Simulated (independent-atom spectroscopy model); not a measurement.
Electron backscattering and penetration of LaMgTl

Material: LaMgTl, density 7.25 g/cm³ (from a cell in the Crystallography Open Database). Monte Carlo simulation with 6000 electron tracks, free-atom Dirac elastic cross sections and the Joy-Luo stopping power; no straggling, secondaries or channelling.

Beam tilt 0° from the normal.

| beam (keV) | backscatter coefficient | mean exit energy / beam energy | depth holding 99 % of tracks (nm) | median deposition depth (nm) | radius holding 90 % of exits (nm) |
| --- | --- | --- | --- | --- | --- |
| 5 | 0.44 | 0.74 | 170 | 49 | 82 |
| 7 | 0.42 | 0.75 | 280 | 80 | 140 |
| 20 | 0.44 | 0.76 | 1400 | 400 | 700 |

Run: 0.89 s of CPU time on 1 thread of Intel(R) Xeon(R) Processor @ 2.60GHz (shared host), peak memory 0.87 GiB.
